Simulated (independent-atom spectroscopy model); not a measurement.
## Electron backscattering and penetration of CeSi₂Pt

Material: CeSi₂Pt, density 8.557 g/cm³ (from a cell in the Crystallography Open Database). Monte Carlo simulation with 6000 electron tracks, free-atom Dirac elastic cross sections and the Joy-Luo stopping power; no straggling, secondaries or channelling.

Input settings:

```yaml
task: "sem"
elements: ["Ce", "Si", "Pt"]
counts: [1, 2, 1]
density: 8.557   # g/cm^3
beam_energy: [2, 10, 50]   # keV
tilt: 0   # deg
```

Beam tilt 0° from the normal.

```
beam (keV)  backscatter coefficient  mean exit energy / beam energy  depth holding 99 % of tracks (nm)  median deposition depth (nm)  radius holding 90 % of exits (nm)
         2                     0.38                            0.72                                 40                            11                                 17
        10                     0.40                            0.74                                390                           110                                190
        50                     0.44                            0.76                               4900                          1400                               2500
```

Run: 2.2 s of CPU time on 1 thread of Intel(R) Xeon(R) Processor @ 2.60GHz (shared host), peak memory 0.87 GiB.
